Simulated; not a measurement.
WO$_{3}$ in a hypothetical layered cell of the α-MoO$_{3}$ type:
```
WO3
1.0
   15.65137     0.00000     0.00000
    0.00000     3.73043     0.00000
    0.00000     0.00000     3.77286
W O
4 12
Direct
  0.59496   0.25000   0.47454
  0.40504   0.75000   0.52546
  0.90504   0.75000   0.97454
  0.09496   0.25000   0.02546
  0.70270   0.25000   0.48527
  0.29730   0.75000   0.51473
  0.79730   0.75000   0.98527
  0.20270   0.25000   0.01473
  0.43815   0.25000   0.49791
  0.56185   0.75000   0.50209
  0.06185   0.75000   0.99791
  0.93815   0.25000   0.00209
  0.57721   0.25000   0.99062
  0.42279   0.75000   0.00938
  0.92279   0.75000   0.49062
  0.07721   0.25000   0.50938
```

Relaxed with PBEsol. Special points in fractions of this cell's reciprocal vectors: Γ (0.000, 0.000, 0.000); X (0.500, 0.000, 0.000); S (0.500, 0.500, 0.000); Y (0.000, 0.500, 0.000); Z (0.000, 0.000, 0.500); U (0.500, 0.000, 0.500); R (0.500, 0.500, 0.500); T (0.000, 0.500, 0.500).

### Question
List the band energies nearest the valence-band maximum at these points for PBEsol (plane waves, PAW).

### Answer
In eV from the valence-band maximum; about four levels below and three above (degenerate sets whole), none deeper than 8.9 eV; points with the same levels are listed once.

```
k                    below                above
-  -----------------------  -------------------
Γ  -1.02 -0.95 -0.94 -0.93       1.12 1.13 1.27
X  -0.97 -0.97 -0.93 -0.93  1.12 1.12 1.28 1.28
S  -1.21 -1.21 -1.21 -1.21  3.53 3.53 3.53 3.53
Y  -1.28 -1.28 -1.09 -1.09  3.51 3.51 3.55 3.55
Z  -0.56 -0.56 -0.39 -0.39  4.29 4.29 4.36 4.36
R  -0.01 -0.01 -0.01 -0.01  4.25 4.25 4.25 4.25
T    -0.01 -0.01 0.00 0.00  4.24 4.24 4.26 4.26
```

Space group Pnma. The cell is hypothetical: the known phases of WO$_{3}$ at ambient conditions are three-dimensional networks of corner-sharing octahedra, not layers, so these levels are not those of ordinary WO$_{3}$. The cell was relaxed with PBEsol under the symmetry of its start; whether a distortion lowers the energy is not shown. The workflow began spin-polarised and lost its moments. No Hubbard U is applied. A crystal of weakly bound layers computed without a dispersion correction: the cell and the soft elastic constants depend strongly on that. Scalar-relativistic: spin–orbit coupling is off unless named, which matters more the heavier the elements.

Potentials: the earlier of the program's two PAW sets. The files were generated under PBE; for other functionals the program regenerates the frozen cores, and for LDA and PBEsol the local potential too.
